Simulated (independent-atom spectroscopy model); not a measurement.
## Electron backscattering and penetration of KMnSn₃O₈

Material: KMnSn₃O₈, density 5.575 g/cm³ (from a DFT-relaxed cell). Simulated by single-scattering Monte Carlo in a thick homogeneous target (6000 tracks per energy, so values carry statistical noise): Dirac partial-wave elastic cross sections of free atoms and continuous slowing down by the Joy-Luo formula, without straggling or secondary electrons. Tracks are followed down to 3 % of the beam energy or 100 eV, whichever is larger.

Input settings:

```yaml
task: "sem"
elements: ["K", "Mn", "Sn", "O"]
counts: [1, 1, 3, 8]
density: 5.575   # g/cm^3
beam_energy: [2, 5, 20]   # keV
tilt: 70   # deg
```

Beam tilt 70° from the normal.

```csv
beam (keV),backscatter coefficient,mean exit energy / beam energy,depth holding 99 % of tracks (nm),median deposition depth (nm),radius holding 90 % of exits (nm)
2,0.54,0.75,37,7.6,25
5,0.57,0.79,150,34,93
20,0.59,0.82,1400,360,860
```

Run: 0.51 s of CPU time on 1 thread of Intel(R) Xeon(R) Processor @ 2.60GHz (shared host), peak memory 0.87 GiB.
